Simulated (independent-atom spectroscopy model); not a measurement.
Model calculation of the angle-resolved photoelectron peak ratio of a uniform film on a substrate, with effective attenuation lengths from TPP-2M inelastic mean free paths (nominal band gaps) corrected for elastic scattering by the single-scattering albedo, Dirac-Hartree-Slater cross sections, magic-angle geometry in the dipole approximation. Angles are from the surface normal. Film Pd (11.09 g/cm³) on GaAs (5.32 g/cm³), photon energy 1486.7 eV, peaks Pd 3d5/2 (film) and Ga 2p3/2 (substrate).

Attenuation lengths: 1.25 nm for the film peak in the film, 0.533 nm for the substrate peak in the film and 0.826 nm in the substrate.

Q: The model is R = R∞·[1 − exp(−d/(L_f cos θ))]/exp(−d/(L_s cos θ)), with L_f and L_s the lengths of the film and substrate peaks in the film, and R∞ = 1.887 the ratio of the two bulk signals. How thick is the film?

```
emission angle (°)  film/substrate ratio
                 0                  3.28
                10                  3.39
                20                  3.75
                30                  4.50
                40                  6.02
                45                  7.36
                50                  9.49
                55                  13.1
```

A: d = 0.73 nm. At normal emission 1 − exp(−d/L_f) = 0.442 and exp(−d/L_s) = 0.254, which gives R ≈ 3.28.
